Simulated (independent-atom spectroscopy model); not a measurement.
Simulated ion backscattering from a thin film (Rutherford cross sections with L'Ecuyer screening, mean atomic weights, no energy loss or resonances); ideal resolution, and atoms about as light as the ion give no peak. Conditions: 2 MeV ⁴He ions, scattering angle 170°.

Q: Which composition gives this spectrum?

```csv
energy (keV),relative intensity
856,7.4
1434,8.0
1775,100.0
```

In this model the signal per atom, relative to the largest, is 0.0248 for the peak at 856, 0.159 for the peak at 1434, 1.00 for the peak at 1775.

A. Cs₂TiF₆
B. Cs₃TiF₇
C. CsTiF₄
D. Cs₃TiF₆

A: A. Assignments: 856 F, 1434 Ti, 1775 Cs. Intensity over signal per atom gives F 7.4/0.0248 ≈ 300, Ti 8.0/0.159 ≈ 50, Cs 100.0/1.00 ≈ 100, in the ratio 6 : 1 : 2.
